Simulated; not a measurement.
## Stress against strain in ZrOs

```yaml
crystal:
  lattice:
    - [3.26300, 0.00000, 0.00000]
    - [0.00000, 3.26300, 0.00000]
    - [0.00000, 0.00000, 3.26300]
  atoms:
    - { symbol: Zr, position: [0.50000, 0.50000, 0.50000] }
    - { symbol: Os, position: [0.00000, 0.00000, 0.00000] }
```

Atoms are numbered in the order listed.

The geometry is COD entry 1523503, unchecked; take it as a test cell.

Spin–orbit coupling is left out, though it moves levels of the heavy atoms by tenths of an eV or more.

Level of theory: DFT, LDA, all-electron LAPW, scalar-relativistic.

The runs use a Γ-centred 13×13×13 k mesh, Fermi–Dirac smearing of 0.03 eV, basis error target 0.25 meV/atom, no spin polarisation.

The strain is applied along the Cartesian axes of the cell as listed (the other components stay zero). Fractional coordinates are held (clamped ions).

σ is the change of stress from the unstrained cell, whose pressure is -7.43 GPa (positive in compression); in σ tension is positive, so slopes are stress–strain coefficients at that pressure. In a metal the k mesh adds noise.

Only quantities that a quadratic follows smoothly over the whole series are listed; rougher ones are left out.

```
    εzz  σzz (GPa)  σxx (GPa)
-0.0200      -7.18      -2.83
 0.0000       0.00       0.00
 0.0100       3.22       1.37
 0.0200       6.23       2.68
```

Task: Fit the series and read off the stiffness at zero strain.

Result: Least-squares fits y = p0 + p1 x + p2 x² to the rows give σzz (GPa): p1 = 335, p2 = -1200; σxx (GPa): p1 = 138, p2 = -200. So C11 = 335 GPa and C12 = 138 GPa, which gives B = (C11 + 2 C12)/3 = 204 GPa.

Task: One run, at εzz = -0.0100, is withheld. Predict its row.

Result: The fits give -3.47, -1.39; the run gave -3.40, -1.41.

Time and hardware: 5 timed runs behind this (inputs of 2 atoms) took 47 s to 1.8 min of wall time each (median 1.8 min), on one thread of Arm Neoverse V1 or Intel Xeon Platinum 8488C (Sapphire Rapids). Launch command: `dft run input.yaml --threads 1 --pin off --max-ram 3072MiB --backend cpu --events-out ev --progress --plain --runs-dir out`. The hosts were shared, and the program was a development build.
